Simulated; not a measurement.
With PBE (plane waves, PAW), NbN in the hexagonal phase (P-6m2; Nb on 1f, N on 1c) relaxes to a = 2.961 Å, c = 2.882 Å. Nb has 6 nearest neighbours from 2.24 Å (trigonal prismatic); N has 6 nearest neighbours from 2.24 Å (trigonal prismatic). Its formation energy from the elements is -1.13 eV/atom, with no fitted shifts.

Electronic character: metallic (no gap). Gap from PBE with spin–orbit coupling: none (metallic).

The bulk modulus is 311 GPa. The relaxed-ion elastic constants in GPa are C11 = 567, C12 = 201, C13 = 132, C33 = 760, C44 = 213. The elastic constants imply a Debye temperature near 762 K. The highest mode at Γ lies at 520 cm⁻¹. Bader charges are Nb +1.53, N -1.53 e.

The first step of the workflow began from a Materials Project structure, measured or hypothetical; the Crystallography Open Database files this formula in space group No. 187, but the cells were not matched. It is not the phase usual at ambient conditions (space group No. 225). Symmetry was held in the PBE relaxation; of distortions, only those at the zone centre were tested. No spin polarisation was allowed. As this level gives no gap, shear constants depend on the k-mesh and smearing (Fermi–Dirac, 0.1 eV here). As this level gives no gap, phonon frequencies hold no LO–TO term and depend on the k-mesh and smearing (Fermi–Dirac, 0.1 eV here). The references are the lowest solids computed at this level, not always the standard phases (solids in place of the gases). Scalar-relativistic: spin–orbit coupling is off unless named, which matters more the heavier the elements.

Potentials: the later of the program's two PAW sets.
